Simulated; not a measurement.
Sb2Te3:
```yaml
crystal:
  lattice:
    - [2.16864, 1.25207, 10.46688]
    - [-2.16864, 1.25207, 10.46688]
    - [0.00000, -2.50413, 10.46688]
  atoms:
    - { symbol: Sb, position: [0.60330, 0.60330, 0.60330] }
    - { symbol: Sb, position: [0.39670, 0.39670, 0.39670] }
    - { symbol: Te, position: [0.78427, 0.78427, 0.78427] }
    - { symbol: Te, position: [0.21573, 0.21573, 0.21573] }
    - { symbol: Te, position: [0.00000, 0.00000, 0.00000] }
```

Relaxed with PBE. Special points in fractions of this cell's reciprocal vectors: Γ (0.000, 0.000, 0.000); T (0.500, 0.500, 0.500); H2 (0.824, 0.176, 0.500); H0 (0.500, -0.176, 0.176); L (0.500, 0.000, 0.000); S0 (0.338, -0.338, 0.000); S2 (0.662, 0.000, 0.338); F (0.500, 0.000, 0.500).

Question: List the band energies nearest the valence-band maximum at these points for plane-wave PAW PBE.

Answer: In eV from the valence-band maximum; about four levels below and three above (degenerate sets whole), none deeper than 8.9 eV; points with the same levels are listed once.

```tsv
k	below	above
Γ	-1.74 -1.74 -1.03 -1.03 0.00	0.19 0.57 0.57
T	-1.16 -1.16 -1.14 -0.55	0.60 0.82 0.82
H2	-2.83 -1.85 -1.00 -0.73	1.13 1.44 2.23
L	-2.89 -2.09 -1.14 -0.62	0.51 1.11 2.33
S0	-3.05 -1.80 -1.12 -0.70	1.07 1.82 1.93
F	-2.04 -1.74 -1.46 -1.10	0.88 1.20 1.69
```

Space group R-3m. The PBE relaxation kept the symmetry of its start. A crystal of weakly bound layers computed without a dispersion correction: the cell and the soft elastic constants depend strongly on that. Scalar-relativistic: spin–orbit coupling is off unless named, which matters more the heavier the elements.

Potentials: the later of the program's two PAW sets.
